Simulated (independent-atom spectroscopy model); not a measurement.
Simulated characterisation of Cs₃Bi₂Cl₉

Density 3.878 g/cm³ (from a DFT-relaxed cell); formula mass 1140 g/mol; mass fractions Cs 35.1 %, Bi 36.8 %, Cl 28.1 %.

**Neutron scattering length density.** Computed from tabulated neutron scattering lengths and cross sections; absorption goes as the wavelength, and magnetic scattering is left out.

Wavelength 2.36 Å.

```
Scattering length density                                : 2.46 × 10⁻⁶ Å⁻²
Critical q                                               : 0.0111 Å⁻¹
Absorption coefficient                                   : 1.05 cm⁻¹
Incoherent coefficient                                   : 0.0994 cm⁻¹
N × coherent cross section (no crystal structure)        : 0.274 cm⁻¹
1/e length, absorption and incoherent                    : 8.71 mm
X-ray scattering length density at Cu Kα (rₑNΣf₁, Henke) : 27.7 × 10⁻⁶ Å⁻²
```

**Ion backscattering.** Calculated for a thin film: kinematic factor at the mean atomic weight, Rutherford cross section in the laboratory frame with L'Ecuyer screening, area = atoms × cross section. Energy loss, isotope splitting and nuclear resonances are left out, resolution is ideal, and atoms about as light as the ion give no peak.

Conditions: 3 MeV ⁷Li ions, scattering angle 165°.

```csv
energy (keV),assignment,relative intensity,kinematic factor,cross section (b/sr)
1363,Cl,17.8,0.4544,0.358
2437,Cs,66.2,0.8124,3.99
2629,Bi,100.0,0.8763,9.05
```
